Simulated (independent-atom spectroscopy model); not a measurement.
**X-ray reflectivity of MgF₂ / MgO**

Calculated: specular X-ray reflectivity by Parratt recursion with Névot-Croce roughness and Henke factors; no beam divergence or background; θ is the grazing angle of incidence, not 2θ. Photon energy 8047.8 eV; layers from the top.

| layer | density (g/cm³) | thickness (nm) | roughness of its top (nm) |
| --- | --- | --- | --- |
| MgF₂ | 2.83 | 3.28 | 0.94 |
| MgO | 3.58 | substrate | 0.97 |

(θ (°), log₁₀ R): (0.100, 0.00), (0.150, -0.01), (0.200, -0.01), (0.250, -0.02), (0.300, -0.83), (0.350, -1.45), (0.400, -1.90), (0.450, -2.28), (0.500, -2.63), (0.550, -2.95), (0.600, -3.24), (0.650, -3.50), (0.700, -3.71), (0.750, -3.88), (0.800, -4.01), (0.850, -4.12), (0.900, -4.22), (0.950, -4.32), (1.000, -4.41), (1.050, -4.52), (1.100, -4.64), (1.150, -4.76), (1.200, -4.90), (1.250, -5.04), (1.300, -5.19), (1.350, -5.36), (1.400, -5.53), (1.450, -5.72), (1.500, -5.91), (1.550, -6.11), (1.600, -6.33), (1.650, -6.55), (1.700, -6.78), (1.750, -7.02), (1.800, -7.27), (1.850, -7.51), (1.900, -7.76), (1.950, -7.99), (2.000, -8.21), (2.050, -8.41), (2.100, -8.59), (2.150, -8.76), (2.200, -8.93)

The reflectivity stays below one half from 0.3° on. Away from its ends the grid shows no minima deeper than 0.02 in log₁₀ R, and log₁₀ R is -8.9 at 2.2°.
